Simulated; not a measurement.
Relaxed hypothetical Ag (diamond):

```xyz
4
Lattice="0.0000 6.2178 6.2178 3.1089 0.0000 3.1089 3.1089 3.1089 0.0000" Properties=species:S:1:pos:R:3 pbc="T T T"
Ag     4.6634     4.6634     4.6634
Ag     4.6634     7.7723     7.7723
Ag     3.1089     3.1089     3.1089
Ag     3.1089     6.2178     6.2178
```

A phonon eigenvector at L = (0.5, 0.0, 0.0) is frozen into this cell: atom i moves by Q times the vector below, so Q is the largest atomic displacement, in Å. The cell is held. It is one choice among 2 degenerate patterns. (q is in reciprocal vectors of the primitive cell; the cell shown is doubled to hold the pattern.)

```tsv
atom	x	y	z
Ag1	0.285	-0.520	0.805
Ag2	-0.285	0.520	-0.805
Ag3	0.285	-0.520	0.805
Ag4	-0.285	0.520	-0.805
```

Calculation: PBE (plane waves to 420 eV, PAW, scalar-relativistic). k mesh 13×13×13 (Γ-centred), Fermi-Dirac smearing 0.05 eV. Energies are smeared free energies. With partly filled bands, energies and forces of such displacements shift with the k mesh and the smearing. Ag was placed on the diamond prototype; in this space group it isn't among the measured cells at hand, so it is a hypothetical phase, unless it forms under other conditions; the measured ambient cells at hand have space group No. 225. Ag was relaxed with its symmetry unable to fall. ΔE is measured from the undisplaced structure.

The scan covers Q from -0.660 to 0.660 Å in 13 points.

Question: Which space group does the distorted structure have?

Answer: P-1 (No. 2), lowered from Fd-3m.

Question: Is this a single well or a double well?

Answer: A double well: the undisplaced structure is a maximum between two minima.

Question: By a smooth curve, how deep is the well, measured from the undisplaced structure?

Answer: 102 meV/cell, cell held fixed.

Question: By a smooth curve through the points, how far does the most displaced atom move to reach the deepest minimum?

Answer: 0.61 Å from zero.

Question: What is the energy change at Q = 0.660 Å?

Answer: -100 meV/cell.

(For displaced atoms, the force is minus the slope of the energy, and its curvature is a force constant, which sets phonon frequencies.)
